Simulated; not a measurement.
AlO2 and its competing phases

Method: DFT PBE, scalar-relativistic, plane waves, PAW. Settings: cutoff 420 eV, Γ-centred meshes spaced at most about 0.3 Å⁻¹, and about 0.25 Å⁻¹ or finer for metals (2π included), Gaussian smearing. No spin polarisation.

Energies over the elements count from the elements' standard structures at the same level (O₂ as a molecule), with no fitted energy shifts.

Temperature and zero-point effects are left out. In AlO2 Fm-3m an odd number of electrons in the primitive cell allows no gap without spin; a larger cell or a magnetic state could open one. A magnetic state wasn't ruled out in cells without spin, among them AlO2 Fm-3m.

The competitors are the elements and 4 reference phases of this chemical system (from databases or known types: Al11O18, Al2O, Al2O3, AlO2), relaxed at the same level; some compounds that the Crystallography Open Database lists (AlO) aren't among them, so the margin is a lower bound.

The candidate was reached from: PrH2 type (Fm-3m).

```cif
data_structure
_symmetry_space_group_name_H-M 'P 1'
_symmetry_Int_Tables_number 1
_cell_length_a 3.3370
_cell_length_b 3.3370
_cell_length_c 3.3370
_cell_angle_alpha 60.000
_cell_angle_beta 60.000
_cell_angle_gamma 60.000
_cell_volume 26.28
loop_
_atom_site_label
_atom_site_type_symbol
_atom_site_fract_x
_atom_site_fract_y
_atom_site_fract_z
_atom_site_occupancy
Al1 Al 0.00000 0.00000 0.00000 1
O1 O 0.25000 0.25000 0.25000 1
O2 O 0.75000 0.75000 0.75000 1
```

The lowest competing mixture at this composition:

```
 phase     space group             source  share of atoms  ΔE_f (eV/atom)
O₂ gas               -            element          0.1667           0.000
 Al2O3  R-3c (No. 167)  Materials Project          0.8333          -2.978
```

Q: What are the hull's energy here, the candidate's formation energy and its margin?

A: The hull lies at -2.482 eV/atom, the weighted sum of the last column. The candidate has -1.775 eV/atom, which is at least 0.71 eV/atom above it. The candidate matches no cell in the subsets of the Crystallography Open Database and the Materials Project at hand. Such a cell could exist only far from equilibrium. 
